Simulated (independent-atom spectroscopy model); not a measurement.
# Angle-resolved photoemission from 4.6 nm W on InP

Calculated: angle-resolved photoelectron peak ratio of a uniform film on a substrate, with effective attenuation lengths from TPP-2M inelastic mean free paths (nominal band gaps) corrected for elastic scattering by the single-scattering albedo, Dirac-Hartree-Slater cross sections, magic-angle geometry in the dipole approximation. Angles are from the surface normal. Film W (17.24 g/cm³) on InP (4.81 g/cm³), photon energy 1486.7 eV, peaks W 4d5/2 (film) and In 3d5/2 (substrate).

Attenuation lengths: 1.36 nm for the film peak in the film, 1.19 nm for the substrate peak in the film and 1.98 nm in the substrate.

The ratio is R = R∞·[1 − exp(−d/(L_f cos θ))]/exp(−d/(L_s cos θ)), with L_f and L_s the first two lengths and R∞ = 1.438 the ratio of the bulk signals, which holds the third.

```
emission angle (°)  film/substrate ratio
                 0                  67.1
                10                  71.4
                20                  86.7
                30                   124
                40                   224
```
